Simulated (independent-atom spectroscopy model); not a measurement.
X-ray reflectivity of Be / Al₂O₃

Model calculation of the specular X-ray reflectivity by Parratt recursion with Névot-Croce roughness and Henke factors; no beam divergence or background; θ is the grazing angle of incidence, not 2θ. Photon energy 6930.3 eV; layers from the top.

```
layer  density (g/cm³)  thickness (nm)  roughness of its top (nm)
   Be             1.75            3.52                       0.71
Al₂O₃             3.95       substrate                       0.23
```

(θ (°), log₁₀ R): (0.100, 0.00), (0.150, 0.00), (0.200, -0.01), (0.250, -0.01), (0.300, -0.02), (0.350, -0.61), (0.400, -1.25), (0.450, -1.69), (0.500, -2.07), (0.550, -2.41), (0.600, -2.74), (0.650, -3.04), (0.700, -3.31), (0.750, -3.51), (0.800, -3.62), (0.850, -3.65), (0.900, -3.64), (0.950, -3.63), (1.000, -3.63), (1.050, -3.63), (1.100, -3.65), (1.150, -3.67), (1.200, -3.71), (1.250, -3.75), (1.300, -3.80), (1.350, -3.86), (1.400, -3.92), (1.450, -3.99), (1.500, -4.07), (1.550, -4.15), (1.600, -4.23), (1.650, -4.32), (1.700, -4.42), (1.750, -4.51), (1.800, -4.61), (1.850, -4.70), (1.900, -4.79), (1.950, -4.88), (2.000, -4.96), (2.050, -5.03)

The reflectivity stays below one half from 0.35° on. Away from its ends the grid shows no minima deeper than 0.02 in log₁₀ R, and log₁₀ R is -5.0 at 2.05°.
